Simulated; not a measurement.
Clean, relaxed (110) surface of BeS, space group F-43m (No. 216) (top face towards +c; atoms held fixed, by place in the list: 1, 2, 3, 4):

```xyz
10
Lattice="3.4210 0.0000 0.0000 0.0000 4.8380 0.0000 0.0000 0.0000 23.8420" Properties=species:S:1:pos:R:3 pbc="T T T"
Be    1.7105    2.4190    8.5000
S     0.0000    1.2095    8.5000
Be    0.0000    0.0000   10.2105
S     1.7105    3.6285   10.2105
Be    1.7105    2.3849   11.9118
S     0.0000    1.1816   11.9453
Be    0.0000   -0.0039   13.7049
S     1.7105    3.6203   13.6249
Be    1.7105    2.0763   14.9523
S     0.0000    1.1367   15.4527
```

Level of theory: DFT PBEsol, scalar-relativistic, plane waves, PAW. Plane waves to 420 eV, a k mesh through Γ of 8×6×1 on the computed 10-atom cell and Gaussian smearing (0.05 eV); no spin polarisation. The cell repeats along c with a dipole correction in the vacuum.

N2 is put at the bridge (S-Be) at (0.75, 0.33) site, one adsorbate per 16.6 Å², and relaxed. E_ads counts from the clean slab and the free adsorbate (spin-polarised where it has unpaired electrons); negative means bound. Heights count from the highest slab atom after relaxation. Bonded neighbours lie within 1.25 times the sum of covalent radii (1.35 for H) and, on that scale, within 12 % of the closest. With the adsorbate the cell is lengthened along c to keep the vacuum.

Problem. How strongly does it bind, and where does its anchoring atom end?

Solution. -0.23 eV; at (0.50, 0.66), 1 bonded neighbour (Be).

Problem. How high does its anchoring atom sit over the highest slab atom, and what is the shortest contact with the surface?

Solution. 1.28 Å; N–Be 1.79 Å.

Problem. The clean slab's gap is 2.67 eV. What is it with the adsorbate?

Solution. 1.65 eV.

Problem. Does the adsorbate stay in one piece?

Solution. Yes.

Each end is the local minimum or symmetric point that its start leads to. The slab is only 6.8 Å thick, so the energies aren't converged with thickness.

Cost: 4 runs of about 32 core-minutes in all, on Intel Xeon Platinum 8488C (Sapphire Rapids) (shared hosts).